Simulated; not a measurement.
CrGe₂N₄:
```
CELL_PARAMETERS angstrom
      2.96399     0.00000     0.00000
     -1.48200     2.56689     0.00000
      0.00000     0.00000    41.00000
ATOMIC_POSITIONS crystal
  N  0.33333 0.66667 0.41083
  Ge 0.66667 0.33333 0.42682
  N  0.66667 0.33333 0.47261
  Cr 0.00000 0.00000 0.50000
  N  0.66667 0.33333 0.52739
  Ge 0.66667 0.33333 0.57318
  N  0.33333 0.66667 0.58917
```
Free-standing layer in the xy plane with vacuum along z and no interaction between images.

Relaxed with PBE.

### Question
Tabulate the total density of states from DFT-PBE with PAW potentials.

### Answer
States/eV per cell of 7 atoms, means over 0.25 eV bins, energy of the bin centre from the valence-band maximum.

```csv
E (eV),total
-7.85,0.30
-7.60,0.49
-7.35,0.73
-7.10,0.80
-6.85,0.94
-6.60,4.42
-6.35,1.56
-6.10,2.04
-5.85,2.64
-5.60,2.42
-5.35,3.04
-5.10,6.77
-4.85,5.12
-4.60,3.11
-4.35,2.16
-4.10,4.29
-3.85,4.06
-3.60,3.52
-3.35,3.75
-3.10,7.04
-2.85,7.77
-2.60,5.81
-2.35,2.93
-2.10,1.20
-1.85,3.38
-1.60,1.54
-1.35,1.23
-1.10,1.15
-0.85,4.97
-0.60,0.72
-0.35,0.54
-0.10,0.62
0.15,0.46
0.40,1.12
0.65,1.81
0.90,2.19
1.15,3.41
1.40,4.40
1.65,4.58
1.90,5.62
2.15,1.34
2.40,0.87
2.65,1.55
2.90,5.10
3.15,0.59
3.40,1.16
3.65,1.79
3.90,2.39
4.15,2.35
4.40,1.90
4.65,2.62
4.90,2.65
```

Space group P-6m2 (MA2Z4 (prismatic core, outer Z over the empty site)-type). The layer was typed in or built on a layer type; whether it exists free-standing was not checked. The PBE relaxation kept the symmetry of its start; its stability against distortions is not shown here. The workflow began spin-polarised and lost its moments. The cell computed holds one magnetic atom, so no antiferromagnetic order was within reach. Spin–orbit coupling is left out wherever it is not named.

Potentials: the later of the program's two PAW sets.
